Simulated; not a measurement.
FrGdS₂ (space group R-3m, from a cell of CsGdS2)

Computed with an electronic-structure code (plane waves, PAW, 600 eV cutoff): PBEsol, scalar-relativistic, collinear spin, 6×6×6 k-mesh, Gaussian smearing of 0.05 eV; PAW files: the program's generated set soft_2.

```
Fr Gd S
1.0
     2.04798    1.18240    8.07119
    -2.04798    1.18240    8.07119
     0.00000   -2.36480    8.07119
Fr Gd S
1 1 2
Direct
  0.00000 0.00000 0.00000
  0.50000 0.50000 0.50000
  0.22667 0.22667 0.22667
  0.77333 0.77333 0.77333
```

This is a trial structure made by placing the elements on a prototype's sites, so it needn't be the stable form.

Magnetic state: ferromagnetic, site spin moments Gd 6.89 μB.

The cell above was scaled in volume, and shape and atoms were relaxed at each volume within its symmetry. Energies are counted from the cell above.

Cell and atoms are those of this level's equilibrium.

| V (Å³/atom) | ΔE (meV/atom) | P (GPa) | gap on the mesh (eV) | largest moment (μB) |
| --- | --- | --- | --- | --- |
| 28.14 | 6.8 | 1.9 | 1.58 | 6.89 |
| 28.73 | 1.6 | 0.9 | 1.65 | 6.89 |
| 29.32 | 0.0 | 0.0 | 1.71 | 6.89 |
| 29.90 | 1.6 | -0.8 | 1.76 | 6.89 |
| 30.49 | 6.0 | -1.6 | 1.74 | 6.89 |

(1) What do the points give for the equilibrium volume, the bulk modulus and its pressure derivative (third-order Birch–Murnaghan)?

Answer:

(1) V0 = 29.31 Å³/atom, B0 = 44 GPa, B0′ = 4.5.

B0·V0 = 43.8 GPa × 29.31 Å³ = 8.01 eV/atom sets the scale: near the minimum ΔE ≈ ½ B0 V0 x², with x = V/V0 − 1, and a pressure of 0.4 GPa squeezes the volume by about 1 %. At the ends of the curve: x = −4.0 % predicts 6.4 meV/atom and the run gives 6.8; x = +4.0 % predicts 6.5 meV/atom and the run gives 6.0. Compression costs more and expansion less than the parabola says, since the crystal stiffens as it shrinks; B0′ measures that.

Semilocal functionals without a U place occupied f levels too high and empty ones too low, so gaps that touch them come out too small. No spin–orbit coupling, a notable omission for heavy elements. The run wasn't fully tested for a lower electronic state. Site moments are of spin, integrated over atomic spheres. No antiparallel order was tried.

Run times: 5 of the runs behind this (inputs of 4 atoms) took 11 to 13 s of wall time each (median 12 s), on 4 threads of AMD EPYC 9R45 (Zen 5). Launch command: `dft run input.yaml --threads 4 --pin off --max-ram 4096MiB --backend cpu --events-out ev --progress --plain --runs-dir out`. The hosts were shared, so the times are rough. The program was a development build.
